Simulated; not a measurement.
One crystal and one scan (frozen-phonon scan) at two levels, PBE (plane waves to 420 eV, PAW, scalar-relativistic) and PBEsol (plane waves to 420 eV, PAW, scalar-relativistic), each from its own relaxed cell and on its own mesh. The cell shown is that of PBE.

hypothetical Sc (diamond)

```
Sc
1.0
    0.00000     6.49935     6.49935
    3.24968     3.24968     6.49935
    3.24968     3.24968     0.00000
Sc
4
Cartesian
  1.62484   8.12419   8.12419
  1.62484   4.87451   4.87451
  0.00000   0.00000   0.00000
  3.24968   6.49935   9.74903
```

The atoms are displaced by Q × the pattern below (from a DFPT mode at X = (0.5, 0.5, 0.0), largest move 1; Q in Å), at fixed cell. It is one choice among 2 degenerate patterns, and the one shown is that of PBE; the PBEsol scan follows its own mix of the two, with 0.993 and 0.122 for Sc1 in place of 0.994 and -0.111. (q is in reciprocal vectors of the primitive cell; the cell shown is doubled to hold the pattern.)

```csv
atom,x,y,z
Sc1,0.994,-0.111,0.000
Sc2,-0.994,0.111,0.000
Sc3,-0.111,0.994,0.000
Sc4,0.111,-0.994,0.000
```

Sc is run without spin polarisation. Sc was placed on the diamond prototype; in this space group it isn't among the measured cells at hand, so it is a hypothetical phase, unless it forms under other conditions; the measured ambient cells at hand have space group No. 194. Sc was relaxed with its symmetry unable to fall. With partly filled bands, energies and forces of such displacements shift with the k mesh and the smearing. Both scans cover Q from -0.660 to 0.660 Å.

ΔE (meV/cell), each from the undisplaced structure of its own level:

```tsv
Q (Å)	PBE	PBEsol
-0.660	-2816	withheld
-0.550	-2120	-2383
-0.440	-1447	-1617
-0.330	-851	-942
-0.220	-388	-423
-0.110	-98	-106
0.000	0	0
0.110	-98	-106
0.220	-388	-423
0.330	-851	-942
0.440	-1447	-1617
0.550	-2120	-2383
0.660	-2816	withheld
```

### Question
Estimate the PBEsol value at 0.660 from the PBE value there and the ratio of the two levels in the two nearest given rows on that side of Q = 0.

### Answer
At 0.550 and 0.440 the ratio PBEsol/PBE averages 1.121, which gives 1.121 × -2816 = -3157 meV/cell. The calculation gives -3174 meV/cell, +12.7 % against PBE.

(A displaced cell: forces are minus the slopes of the energy, force constants its curvatures, and phonons follow from these.)
